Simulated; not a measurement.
## Is this NbTe₄Mo stable against decomposition?

Method: DFT PBE, scalar-relativistic, plane waves, PAW. Settings: cutoff 420 eV, Γ-centred meshes spaced at most about 0.3 Å⁻¹, and about 0.25 Å⁻¹ or finer for metals (2π included), Gaussian smearing. Spin is collinear in cells that carry moments; the others ran without spin or lost their moments.

Energies over the elements count from the elements' standard structures at the same level, with no fitted energy shifts.

These are static total energies at zero pressure. For metals, differences of a few meV/atom aren't resolved. Weakly bound directions are ill-defined at this level, which has no dispersion term (NbTe4Mo P-6m2, Te2Mo P6_3/mmc, NbTe2 C2/m). Spin–orbit coupling, which can matter for Te, is left out. The reference form of Te is held partly by dispersion forces, which this level lacks. Another magnetic order may lie lower.

The competitors are the elements and 10 reference phases of this chemical system (from databases or known types, among them Nb2Te3, Nb3Te, Nb3Te4, Nb5Te4, NbTe, NbTe2, NbTe4, Te2Mo), relaxed at the same level; other known phases may be missing.

The candidate was reached from: Nb/Mo ordered on a cell of Te2Mo.

Space group P-6m2 (No. 187). a = 3.616 Å, b = 3.616 Å, c = 17.156 Å, α = 90.00°, β = 90.00°, γ = 120.00°
| atom | site | symmetry | x | y | z |
| --- | --- | --- | --- | --- | --- |
| Nb | 1a | -6m2 | 0.0000 | 0.0000 | 0.0000 |
| Te | 2h | 3m. | 0.3333 | 0.6667 | 0.3959 |
| Te | 2h | 3m. | 0.3333 | 0.6667 | 0.8905 |
| Mo | 1b | -6m2 | 0.0000 | 0.0000 | 0.5000 |

Question: Into what would it decompose?

Answer: Its formation energy is -0.340 eV/atom. The lowest competing mixture at this composition is this:

```csv
phase,space group,source,share of atoms,ΔE_f (eV/atom)
Te2Mo,P6_3/mmc (No. 194),Materials Project,0.5000,-0.267
NbTe2,C2/m (No. 12),COD,0.5000,-0.462
```

The mixture lies at -0.365 eV/atom, and the candidate lies 25 meV/atom above it (24 meV/atom from unrounded values). The candidate matches no cell in the subsets of the Crystallography Open Database and the Materials Project at hand. Such a margin is small enough for a metastable phase. Whether it is a true minimum wasn't tested by phonons. It carries parallel moments up to 0.3 μB.
